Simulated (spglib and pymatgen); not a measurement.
```cif
data_Ga2Sr
_chemical_formula_sum 'Sr1 Ga2'
_space_group_name_H-M_alt 'P6/mmm'
_space_group_IT_number 191
_space_group_name_Hall '-P 6 2'
_cell_length_a 4.30786
_cell_length_b 4.30786
_cell_length_c 4.80054
_cell_angle_alpha 90.000
_cell_angle_beta 90.000
_cell_angle_gamma 120.000
loop_
_atom_site_label
_atom_site_type_symbol
_atom_site_symmetry_multiplicity
_atom_site_Wyckoff_symbol
_atom_site_fract_x
_atom_site_fract_y
_atom_site_fract_z
_atom_site_occupancy
Sr1 Sr 1 a 0.00000 0.00000 0.00000 1
Ga1 Ga 2 d 0.33333 0.66667 0.50000 1
```

**Question.** Which lines does a powder of this crystal give with neutron radiation (λ = 1.5401 Å)?

**Answer.** Simulated powder pattern, neutron, λ = 1.5401 Å (kinematic, ideal powder, no thermal factors, coherent scattering alone; the 30 strongest lines at most, above 1 %, up to 2θ = 90°):

```
2θ (°)  I/Imax (%)         hkl
------  ----------  ----------
18.46           12      (0001)
30.31          100  (1 0 -1 1)
37.42           26      (0002)
41.89           63  (1 1 -2 0)
46.14           13  (1 1 -2 1)
52.58           38  (2 0 -2 1)
57.42           74  (1 1 -2 2)
57.53          1.5      (0003)
63.15           28  (1 0 -1 3)
69.39           50  (2 1 -3 1)
73.67          6.4  (1 1 -2 3)
76.52           25  (3 0 -3 0)
78.70           21  (2 0 -2 3)
79.53          5.8  (3 0 -3 1)
79.83          7.9      (0004)
88.44           43  (3 0 -3 2)
```

Coordinates from mp-182 of the Materials Project (computed, not measured). By spglib and pymatgen, symprec 0.01 Å.
